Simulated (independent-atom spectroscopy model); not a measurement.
**Electron backscattering and penetration of LaCrAsO**

Material: LaCrAsO, density 6.378 g/cm³ (from a cell in the Crystallography Open Database). Simulated by single-scattering Monte Carlo in a thick homogeneous target (6000 tracks per energy, so values carry statistical noise): Dirac partial-wave elastic cross sections of free atoms and continuous slowing down by the Joy-Luo formula, without straggling or secondary electrons. Tracks are followed down to 3 % of the beam energy or 100 eV, whichever is larger.

Beam tilt 70° from the normal.

```
beam (keV)  backscatter coefficient  mean exit energy / beam energy  depth holding 99 % of tracks (nm)  median deposition depth (nm)  radius holding 90 % of exits (nm)
         7                     0.61                            0.81                                240                            57                                140
        25                     0.62                            0.84                               1900                           470                               1100
        50                     0.62                            0.84                               6100                          1500                               3300
```

Run: 2.1 s of CPU time on 1 thread of Intel(R) Xeon(R) Processor @ 2.60GHz (shared host), peak memory 0.87 GiB.
